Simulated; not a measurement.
An input:

Input:
```yaml
crystal:
  lattice:
    - [-3.1183455102, 3.1183455102, 3.1183455102]
    - [3.1183455102, -3.1183455102, 3.1183455102]
    - [3.1183455102, 3.1183455102, -3.1183455102]
  atoms:
    - { symbol: Cs, position: [0.0, 0.0, 0.0] }
kpoints:
  mp_grid: { grid: [9, 9, 9] }
hamiltonian:
  xc: r2scan
  dispersion: d4
  pseudopotentials: { paw: { folder: ./paw }, kind: paw }
scf:
  occupations: { method: gaussian, width: 0.1 }
relax:
  f_tol: 0.01
  max_steps: 60
  cell: { stress_tol: 0.004 }
output: { eigenvalues: true }
```

Problem. How many symmetry operations and irreducible k-points will the run report?

Solution. 48 operations, 35 of 729 k-points.

Problem. With a cutoff of 500 eV, how many plane waves at Γ?

Solution. 3055.

It took around 25 core-seconds (rough) on shared server cores.

Space group Im-3m (bcc (W type)). Symmetry was held in the r²SCAN+D4 relaxation. The pairwise dispersion correction was not fitted to metals. Scalar-relativistic: spin–orbit coupling is off unless named, which matters more the heavier the elements.

Potentials: the earlier of the program's two PAW sets. The files were generated under PBE; for other functionals the program regenerates the frozen cores, and for LDA and PBEsol the local potential too.

The program is a plane-wave DFT code.
